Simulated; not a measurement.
An input:

Input:
```yaml
crystal:
  lattice:
    - [-2.1918132086, 2.1918132086, 2.1918132086]
    - [2.1918132086, -2.1918132086, 2.1918132086]
    - [2.1918132086, 2.1918132086, -2.1918132086]
  atoms:
    - { symbol: Eu, position: [0.0, 0.0, 0.0], spin: 7.29 }
kpoints:
  mp_grid: { grid: [13, 13, 13] }
basis: { xc_grid: 2 }
hamiltonian:
  xc: pbe
  pseudopotentials: { kind: paw }
magnetization: { spin_polarized: true }
scf:
  occupations: { method: gaussian, width: 0.1 }
relax:
  f_tol: 0.002
  max_steps: 60
  cell: { stress_tol: 0.004 }
output: { eigenvalues: true, populations: true }
```

### Question
How many symmetry operations and irreducible k-points will the run report?

### Answer
48 operations, 84 of 2197 k-points.

### Question
With a cutoff of 420 eV, how many plane waves at Γ?

### Answer
791.

It took around 23 core-seconds (rough) on shared server cores.

Space group Im-3m (bcc (W type)). The PBE relaxation kept the symmetry of its start. The runs shown start from the moments given; the last run of the workflow is ferromagnetic, chosen from 3 collinear starts compared on coarse meshes (ties went to the first, and starts can fall back to one state), not a proven ground state. Textbook magnetic order: helical. Caveat: open 4f shells can settle in a state that is not the lowest. No Hubbard U is applied. Spin–orbit coupling is left out wherever it is not named.

Potentials: the later of the program's two PAW sets.

The program is a plane-wave DFT code.
